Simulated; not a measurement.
A starting guess for HgTe:

```yaml
crystal:
  lattice:
    - [0.00000, 3.35983, 3.35983]
    - [3.35983, 0.00000, 3.35983]
    - [3.35983, 3.35983, 0.00000]
  atoms:
    - { symbol: Te, position: [0.75000, 0.75000, 0.75000] }
    - { symbol: Hg, position: [0.00000, 0.00000, 0.00000] }
```

Task: What pressure does the unnamed program at the r²SCAN level (PAW) find here?

Result: -2.2 GPa.

Task: Cell and atoms are relaxed under the start's symmetry. What changes?

Result: The volume shrinks by 6.2 % and the energy changes by -17 meV/atom; space group F-43m. Structure at the end of this first relaxation, on a coarse k-mesh:
```yaml
crystal:
  lattice:
    - [0.00000, 3.28843, 3.28843]
    - [3.28843, 0.00000, 3.28843]
    - [3.28843, 3.28843, 0.00000]
  atoms:
    - { symbol: Te, position: [0.75000, 0.75000, 0.75000] }
    - { symbol: Hg, position: [0.00000, 0.00000, 0.00000] }
```

The r²SCAN relaxation kept the symmetry of its start. Spin–orbit coupling is left out wherever it is not named.

Potentials: the later of the program's two PAW sets.
